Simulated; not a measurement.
Mg₂Si:
```
CELL_PARAMETERS angstrom
      0.00000     3.16900     3.16900
      3.16900     0.00000     3.16900
      3.16900     3.16900     0.00000
ATOMIC_POSITIONS crystal
  Si 0.00000 0.00000 0.00000
  Mg 0.25000 0.25000 0.25000
  Mg 0.75000 0.75000 0.75000
```

Cartesian axes are those of the cell as given.

**Question.** Give the high-frequency dielectric tensor and the Born effective charge tensors of the independent atoms from DFPT, r²SCAN in a plane-wave PAW code.

**Answer.** 
ε∞:
```
12.8  0.00  0.00
0.00  12.8  0.00
0.00  0.00  12.8
```
Z* of atom 1 (Si), rows: field, columns: displacement, in e:
```
-3.60   0.00   0.00
 0.00  -3.60   0.00
 0.00   0.00  -3.60
```
Z* of atom 2 (Mg), rows: field, columns: displacement, in e:
```
1.80  0.00  0.00
0.00  1.80  0.00
0.00  0.00  1.80
```

Static charges for comparison (Bader): Si1 -3.11, Mg2 +1.56 e. Born charges measure polarisation by displacement and can exceed these by far.

Space group Fm-3m (fluorite or antifluorite type). The cell was relaxed with r²SCAN under the symmetry of its start; phonons on a q-mesh show no instability.

Potentials: the later of the program's two PAW sets.
